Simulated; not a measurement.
ZnGeN2 in space group Pna2_1 (No. 33; N on 4a, Zn on 4a, Ge on 4a, N on 4a), DFT-LDA with PAW potentials. The conduction-band minimum lies at Γ, with 1 equivalent valley. Second derivatives d²E/dk² of the lowest band at one valley (eV·Å²), along Cartesian directions:

```csv
direction,d²E/dk²
[100],37.03
[010],35.44
[001],40.46
[110],36.23
[101],38.75
[011],37.95
```

Question: Find the principal effective masses, the density-of-states mass and the conductivity mass.

Answer: Off-diagonal terms follow from H_xy = H[110] − (H_xx + H_yy)/2, and m*/mₑ = 7.620 eV·Å² over each eigenvalue: 0.19, 0.21, 0.22. One valley's DOS mass (m₁m₂m₃)^(1/3) = 0.20, conductivity mass 3/(Σ 1/mᵢ) = 0.20 mₑ.

Question: What effective density of states Nc follows at 300 K for parabolic valleys?

Answer: Nc = 2.509e19 × 1 × (0.20)^(3/2) ≈ 2.2e18 cm⁻³.

The cell was relaxed with LDA under the symmetry of its start. Scalar-relativistic: spin–orbit coupling is off unless named, which matters more the heavier the elements.

Potentials: the later of the program's two PAW sets.

Edges and masses are those of Kohn–Sham bands, whose gap is no quasiparticle gap.
